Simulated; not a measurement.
PtS-type AcSe

Method: PBEsol, scalar-relativistic; no spin polarisation; PAW, 600 eV, Γ-centred 8×8×4 mesh, 0.05 eV Gaussian smearing; PAW files: the program's generated set soft_2.

Space group P4_2/mmc (No. 131). a = 4.602 Å, b = 4.602 Å, c = 7.835 Å, α = 90.00°, β = 90.00°, γ = 90.00°
| atom | site | symmetry | x | y | z |
| --- | --- | --- | --- | --- | --- |
| Ac | 2c | mmm. | 0.0000 | 0.5000 | 0.0000 |
| Se | 2e | -4m2 | 0.0000 | 0.0000 | 0.2500 |

The cell came from substitution into a structure type; whether the compound takes it is for experiment to say.

Problem. Which orbitals carry the states at the Fermi level, and how many states are there?

Solution. Within 0.1 eV of it: Ac 6d 75 %, Ac 7s 15 % (shares among the projected shells). The density of states at the Fermi level is about 2.6 states/eV per cell, averaged over 0.3 eV.

Density of states (tetrahedra, averaged over 0.4 eV; states/eV per cell of 4 atoms; energy in eV from the Fermi level):

```tsv
E (eV)	DOS
-5.65	0.0
-5.25	0.3
-4.85	1.0
-4.45	5.0
-4.05	5.3
-3.65	5.6
-3.25	5.8
-2.85	6.0
-2.45	1.1
-2.05	0.0
-1.65	0.1
-1.25	0.4
-0.85	1.0
-0.45	2.2
-0.05	2.5
0.35	2.0
0.75	2.5
1.15	7.7
1.55	4.5
1.95	5.0
2.35	4.8
2.75	6.2
```

A formal count (Ac³⁺, Se²⁻) leaves 1 electron a formula unit beyond the anions' closed shells. It goes into the bands above the anion p states, which fits the metal found.

No spin–orbit coupling, a notable omission for heavy elements.
